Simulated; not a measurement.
Ti$_{2}$F$_{2}$N:
```xyz
5
Lattice="3.0611 0.0000 0.0000 -1.5306 2.6510 0.0000 0.0000 0.0000 36.0000" Properties=species:S:1:pos:R:3 pbc="T T F"
F      0.0000     1.7673    15.6871
Ti     1.5306     0.8837    16.9347
N      0.0000     0.0000    18.0000
Ti     0.0000     1.7673    19.0653
F      1.5306     0.8837    20.3129
```
Free-standing layer in the xy plane with vacuum along z and no interaction between images.

Relaxed with PBE.

Q: All from DFT-PBE with PAW potentials, unless another level is named. Give the highest zone-centre frequency.

A: 19.73 THz.

Q: Predict the dynamical stability at Γ.

A: no clearly imaginary mode.

Space group P-3m1 (M2XT2 MXene (fcc sites)-type). The layer was typed in or built on a layer type; whether it exists free-standing was not checked. The PBE relaxation kept the symmetry of its start. The workflow began spin-polarised and lost its moments. The compound may be a true metal, but semilocal functionals without U, or a wrong spin order, can also close a gap. As this level gives no gap, phonon frequencies hold no LO–TO term and depend on the k-mesh and smearing (Fermi–Dirac, 0.1 eV here).

Potentials: the later of the program's two PAW sets.
